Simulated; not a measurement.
A generated cell, not matched to a known phase here, of KLi: P4/nmm, origin choice 1 (No. 129), tP4; a = b = 4.2012 Å, c = 10.4594 Å, α = β = γ = 90.00°; Li 2c (0.000, 0.500, 0.050); K 2c (0.500, 0.000, 0.312). These are r2SCAN (plane waves to 500 eV, PAW, scalar-relativistic) values and carry that method's errors. Element references, the lowest calculated here: K (C2/m, a slightly strained cell of the ambient bcc form), Li (Fm-3m, not the ambient form).

Task: Predict the formation energy of this P4/nmm form of KLi from the elements from r2SCAN.

Result: 0.09 eV/atom.

Task: How does this cell stand against the other phases calculated?

Result: It lies 0.09 eV/atom above their hull: KLi → K + Li (Li Fm-3m, K slightly strained bcc) releases that much. A lower structure of this composition may exist.

Hull of the energies calculated here, no anion corrections, zero temperature, no zero-point energy; an uncalculated phase could lie lower. Values are rounded to 0.01 eV/atom. Not shown to be the ambient phase of their composition (a lower form may be missing, and a cell relaxed within its start's symmetry can be a saddle point): KLi (P4/nmm). The compounds carry no spin polarisation.
